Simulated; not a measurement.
Starting cell, SiO2 (space group Pbcn):

```
SiO2
1.0
    4.04667     0.00000     0.00000
    0.00000     4.99908     0.00000
    0.00000     0.00000     4.46225
Si O
4 8
Direct
  0.50000   0.34770   0.75000
  0.50000   0.65230   0.25000
  0.00000   0.15230   0.25000
  0.00000   0.84770   0.75000
  0.26826   0.61715   0.58041
  0.73174   0.38285   0.41959
  0.23174   0.88285   0.08041
  0.76826   0.11715   0.91959
  0.76826   0.88285   0.41959
  0.23174   0.11715   0.58041
  0.73174   0.61715   0.91959
  0.26826   0.38285   0.08041
```

The atoms are displaced by Q × the pattern below (from a DFPT mode at Γ, largest move 1; Q in Å), at fixed cell.

```
atom       x       y       z
----  ------  ------  ------
Si1    0.624   0.000  -0.535
Si2    0.624   0.000  -0.535
Si3    0.624   0.000   0.535
Si4    0.624   0.000   0.535
O5    -0.547   0.052   0.835
O6    -0.547   0.052   0.835
O7    -0.547   0.052  -0.835
O8    -0.547   0.052  -0.835
O9    -0.547  -0.052  -0.835
O10   -0.547  -0.052  -0.835
O11   -0.547  -0.052   0.835
O12   -0.547  -0.052   0.835
```

Level of theory: LDA (plane waves to 420 eV, PAW, scalar-relativistic). k mesh 7×6×6 (Γ-centred), Fermi-Dirac smearing 0.05 eV. Energies are smeared free energies. SiO2 was relaxed with its symmetry unable to fall. This structure of SiO2 comes from the Materials Project and wasn't matched to a measured cell, so whether it has been observed is unchecked; the measured ambient cells at hand have space group No. 92 or 136 or 152 or 180. The zero of ΔE is the undisplaced structure.

```
Q (Å)   ΔE (meV/cell)
------  -------------
-0.180       withheld
-0.150           4423
-0.120           2645
-0.090           1410
-0.060            602
-0.030            147
0.000               0
0.030             147
0.060             602
0.090            1410
0.120            2645
0.150            4423
0.180        withheld
```

Task: Fit an even polynomial form (powers 2, 4) to the given rows and predict ΔE at Q = -0.180.

Result: Least squares on the 11 given rows: ΔE = (161200)·Q² + (1571000)·Q⁴, in meV/cell with Q in Å; root-mean-square residual 1.2 meV/cell. At -0.180 the fit gives 6872 meV/cell; the calculation gives 6906 meV/cell, so the extrapolation is off by -34 (-0.5 %). The quadratic term alone would give 5223 meV/cell.

(For displaced atoms, the force is minus the slope of the energy, and its curvature is a force constant, which sets phonon frequencies.)
